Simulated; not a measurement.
# AcS (rocksalt structure)

The computed numbers are results of PBE with spin–orbit coupling (two-component spinors) in a plane-wave PAW code at 600 eV, Γ-centred 10×10×10 mesh, 0.05 eV Gaussian smearing; PAW files: the program's generated set soft_2.

```xyz
2
Lattice="0.0000 3.0421 3.0421 3.0421 0.0000 3.0421 3.0421 3.0421 0.0000" Properties=species:S:1:pos:R:3 pbc="T T T"
Ac    3.0421    3.0421    3.0421
S     0.0000    0.0000    0.0000
```

The start was a prototype's sites filled with these elements, not a measured cell.

Cell and atoms are those of this level's equilibrium.

The cell has space group Fm-3m (read at 0.01 Å). In it the stress is 0.07, 0.07, 0.07, 0.00, 0.00, 0.00 GPa and the largest force component 0.000 eV/Å. Each change below starts from this cell, without further relaxation. Stress is in GPa, positive in compression, in the order xx, yy, zz, yz, xz, xy; energies are counted from the cell above and are free energies with the smearing's entropy, which match forces and stress in a metal.

Question: What happens when atom 1 (Ac) is moved by 0.12 Å along x?

Answer: The energy changes by 42.1 meV per cell, and the force on it along the shift is -0.709 eV/Å (−F/u = 5.91 eV/Å²). Stress: 1.15, 0.08, 0.08, 0.00, 0.00, 0.00.
| atom | Fx (eV/Å) | Fy | Fz |
| --- | --- | --- | --- |
| Ac1 | -0.709 | 0.000 | 0.000 |
| S2 | 0.709 | 0.000 | 0.000 |
In a harmonic crystal the energy would rise by −½F·u = ½ × 5.91 × 0.12² eV = 42.5 meV, which matches.

Question: What stress follows from an engineering strain of -1 % in yy, atoms carried along?

Answer: 0.25, 2.08, 0.25, 0.00, 0.00, 0.00 GPa; the energy changes by 3.7 meV per cell.
The change of the stress over the strain gives a clamped-atom stiffness of about 201 GPa for this component, a secant value that lies under the elastic constant in tension and over it in compression, by several per cent for each per cent of strain.
In a harmonic crystal the energy would rise by V(½Cε² − σ₀ε), with σ₀ the stress of the unstrained cell, = 3.8 meV, which matches.

Cost: 3 timed runs behind this (inputs of 2 atoms) took 23 to 68 s of wall time each, on 4 threads of Arm Neoverse V1. Launch command: `dft run input.yaml --threads 4 --pin off --max-ram 6144MiB --backend cpu --events-out ev --progress --plain --runs-dir out`. The hosts were shared with other jobs. The program was a development build.
